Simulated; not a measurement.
RbFeF4:
```xyz
6
Lattice="3.8977 0.0000 0.0000 0.0000 3.8977 0.0000 0.0000 0.0000 6.4119" Properties=species:S:1:pos:R:3 pbc="T T T"
Rb     0.0000     0.0000     0.0000
Fe     1.9488     1.9488     3.2059
F      1.9488     1.9488     5.0930
F      1.9488     1.9488     1.3188
F      1.9488     0.0000     3.2059
F      0.0000     1.9488     3.2059
```
The run started spin-polarised and ended ferromagnetic.

Relaxed with r²SCAN. Special points in fractions of this cell's reciprocal vectors: Γ (0.000, 0.000, 0.000); X (0.000, 0.500, 0.000); M (0.500, 0.500, 0.000); Z (0.000, 0.000, 0.500); R (0.000, 0.500, 0.500); A (0.500, 0.500, 0.500).

List the band energies nearest the valence-band maximum at these points for DFT-r²SCAN with PAW potentials.

In eV from the valence-band maximum; about four levels below and three above (degenerate sets whole), none deeper than 8.9 eV; … stands for higher levels left out; points with the same levels are listed once.

| k | below | above |
|---|---|---|
| Γ ↑ | -2.69 -2.27 -2.27 -1.89 | 5.21 7.60 8.41 |
| X ↑ | -2.78 -2.78 -2.28 -2.24 -0.44 | 7.81 8.41 8.66 |
| M ↑ | -2.39 -2.39 -0.55 -0.26 | 9.04 9.29 … |
| Z ↑ | -2.70 -2.70 -2.34 -2.34 -1.34 | 6.72 6.74 7.69 |
| R ↑ | -2.67 -2.59 -2.45 -0.06 | 7.96 8.12 9.19 |
| A ↑ | -2.37 -2.37 -0.26 0.00 | 8.90 9.24 … |
| Γ ↓ | -2.93 -2.93 -2.47 -2.47 -2.29 | 1.17 1.84 1.84 |
| X ↓ | -2.89 -2.60 -2.45 -2.09 | 1.85 1.87 2.28 |
| M ↓ | -2.75 -2.75 -2.75 -2.44 -2.15 -2.15 | 2.27 2.27 2.27 |
| Z ↓ | -2.98 -2.98 -2.40 -2.40 | 1.17 1.81 1.81 |
| R ↓ | -3.00 -2.59 -2.37 -2.31 | 1.80 1.87 2.23 |
| A ↓ | -2.83 -2.83 -2.44 -2.16 -2.16 | 2.26 2.26 2.27 |

Space group P4/mmm. The workflow started from a Materials Project entry (that database holds measured and hypothetical structures alike); the Crystallography Open Database copy checked does not list it. COD files the formula under space group No. 57, so this cell is another polymorph or a model. Whether it is the stable phase at ambient conditions was not checked. The r²SCAN relaxation kept the symmetry of its start; its stability against distortions is not shown here. Spin order of the final state: ferromagnetic, the only order run, not a proven ground state. The cell computed holds one magnetic atom, so no antiferromagnetic order was within reach. Other orbital occupations within this spin state were not tried. No Hubbard U is applied. Scalar-relativistic: spin–orbit coupling is off unless named, which matters more the heavier the elements.

Potentials: the later of the program's two PAW sets.
